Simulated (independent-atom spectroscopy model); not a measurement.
Simulated microprobe data: single-scattering Monte Carlo (8000 tracks, Dirac elastic cross sections, Joy-Luo stopping), k-ratios against notional pure-element standards, absorption on the way out, no fluorescence or Coster-Kronig feeding. H to Be give no line.

Question: At 20 keV and take-off angle 40° a compound of density 5.222 g/cm³ gives the k-ratios Gd Lα 0.424, Al Kα 0.145, Ni Kα 0.183. It holds only these elements. What is its simplest formula?

Answer: The composition follows by iterating the matrix correction: GdAl₄Ni, with mass fractions Gd 48.6 %, Al 33.3 %, Ni 18.1 %. The matrix corrections, mass fraction over k-ratio, are Gd 1.15, Al 2.30, Ni 0.99; the escaping fractions of the generated X-rays are Gd 0.94, Al 0.32, Ni 0.93.

Run: 0.91 s of CPU time on 1 thread of Intel(R) Xeon(R) Processor @ 2.60GHz (shared host), peak memory 0.87 GiB. The time includes the standards where they had not yet been cached.
